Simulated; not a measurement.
An input:

Input:
```yaml
crystal:
  lattice:
    - [2.5204601496, 0.0, 0.0]
    - [-1.2602300748, 2.1827825188, 0.0]
    - [0.0, 0.0, 12.4289107024]
  atoms:
    - { symbol: C, position: [0.6666666667, 0.3333333333, 0.3549108038] }
    - { symbol: C, position: [0.3333333333, 0.6666666667, 0.6450891962] }
    - { symbol: C, position: [0.3333333333, 0.6666666667, 0.8549108038] }
    - { symbol: C, position: [0.6666666667, 0.3333333333, 0.1450891962] }
    - { symbol: C, position: [0.6666666667, 0.3333333333, 0.0207662207] }
    - { symbol: C, position: [0.3333333333, 0.6666666667, 0.9792337793] }
    - { symbol: C, position: [0.3333333333, 0.6666666667, 0.5207662207] }
    - { symbol: C, position: [0.6666666667, 0.3333333333, 0.4792337793] }
    - { symbol: C, position: [0.0, 0.0, 0.6868578319] }
    - { symbol: C, position: [0.0, 0.0, 0.3131421681] }
    - { symbol: C, position: [0.0, 0.0, 0.1868578319] }
    - { symbol: C, position: [0.0, 0.0, 0.8131421681] }
kpoints:
  mp_grid: { grid: [12, 12, 3] }
basis: { xc_grid: 2 }
hamiltonian:
  xc: pbe
  pseudopotentials: { kind: paw }
scf:
  occupations: { method: gaussian, width: 0.01 }
relax:
  f_tol: 0.01
  max_steps: 60
  cell: { stress_tol: 0.03 }
output: { eigenvalues: true }
```

Task: How many symmetry operations and irreducible k-points will the run report?

Result: 24 operations, 38 of 432 k-points.

Task: With a cutoff of 420 eV, how many plane waves at Γ?

Result: 1355.

It took roughly 10 core-seconds on shared server cores.

Space group P6_3/mmc. The workflow started from a Materials Project entry (that database holds measured and hypothetical structures alike). Its sites differ from those of the usual phase in this space group: another stacking or structure type. The PBE relaxation kept the symmetry of its start; whether a distortion lowers the energy is not shown.

Potentials: the later of the program's two PAW sets.

The program is a plane-wave DFT code.
